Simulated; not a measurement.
In DFT-PBE with PAW potentials, CoSn in the hexagonal phase (P6/mmm; Co on 3f, Sn on 1a, Sn on 2d) relaxes to a = 5.295 Å, c = 4.233 Å. Against the elements it lies at -0.087 eV/atom, with no fitted shifts.

Electronic character: metallic (no gap). The magnetic state found is non-magnetic (starting moments vanished).

An equation-of-state fit gives a bulk modulus of 128 GPa.

The cell was relaxed with PBE under the symmetry of its start. The workflow began spin-polarised and lost its moments. Axis ratios of metals converge slowly with the k-mesh, so a and c are less sure than the volume. The references are the lowest solids computed at this level, not always the standard phases. Spin–orbit coupling is left out wherever it is not named.

Potentials: the later of the program's two PAW sets.
